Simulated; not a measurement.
# CmBi: constraining the magnetisation

We look at CmBi: a measured crystal structure (space group Fm-3m), with 2 atoms per cell. Source: COD entry 1527406; it may be a high-temperature, high-pressure or metastable form.

```yaml
crystal:
  lattice:
    - [0.00000, 3.16400, 3.16400]
    - [3.16400, 0.00000, 3.16400]
    - [3.16400, 3.16400, 0.00000]
  atoms:
    - { symbol: Bi, position: [0.00000, 0.00000, 0.00000] }
    - { symbol: Cm, position: [0.50000, 0.50000, 0.50000] }
```

Site labels below count the atoms in this order, from 1.

Theory: DFT, PBE+U, PAW, plane waves, scalar-relativistic in a development build ahead of 0.2.0.

```json
{
  "Hubbard term (Dudarev form)": "U − J = 6.9 eV on Cm f, on Löwdin-orthonormalised all-electron atomic orbitals",
  "Plane-wave cutoff": "420 eV",
  "k-point mesh": "8×8×8 (Γ-centred)",
  "Occupations": "Fermi–Dirac smearing, 0.1 eV"
}
```

Site moments are integrals over atomic spheres and don't add up to the total.

Spin–orbit coupling is left out, so orbital moments of the f shell are missing. The cell's symmetry can hold the f shell in a filling that isn't the lowest. A static U favours moments and orbital order; the result depends on U and need not be the measured state.

The total moment of the cell is held fixed (separate Fermi levels for the two spins), shared at the start among the Cm atoms with one sign; no search for lower states follows. Energies are free energies per cell above the lowest run, the runs with a free moment included. Each row is one local solution, which need not be the lowest state at that M. The run at M = 0 starts without moments and gives the spin-unpolarised solution. The cell holds one magnetic atom, so only parallel order fits; orders in a larger cell may lie lower. The program warns that the SCF threshold is loose for stress, so pressures can be off by 0.1 GPa or more.

The run at M = 5.12 μB took 4.8 s on 2 threads of Arm Neoverse V2, on a shared host, peak memory 0.43 GiB.

```tsv
fixed M (μB/cell)	F − F(lowest) (meV/cell)	moments of Bi1 Cm2 (μB)	absolute moment (μB)	pressure (GPa)
0.00	8907	0.00 0.00	0.00	2.2
1.28	7297	-0.04 1.34	2.28	3.6
2.56	7543	-1.09 5.81	9.45	14.8
3.84	4650	-0.78 6.12	8.58	9.7
5.12	2227	-0.49 6.46	7.84	5.9
6.40	399	-0.23 6.80	7.30	4.1
7.68	340	0.07 7.10	7.68	4.9
8.97	1855	0.38 7.41	8.97	7.6
10.25	3897	0.73 7.72	10.25	12.2
```

The lowest fixed-moment run is the one at M = 7.68 μB (340 meV). With the constraint released: “usual moment scaled by 0.1, free total moment [Cm2 0.70 μB]” ends at 7.03 μB, 0 meV; “usual moment, free total moment [Cm2 7.00 μB]” ends at 7.03 μB, 0 meV. The rows don't fall on one smooth curve: runs end on different branches of solutions, so neighbouring rows can't be interpolated.
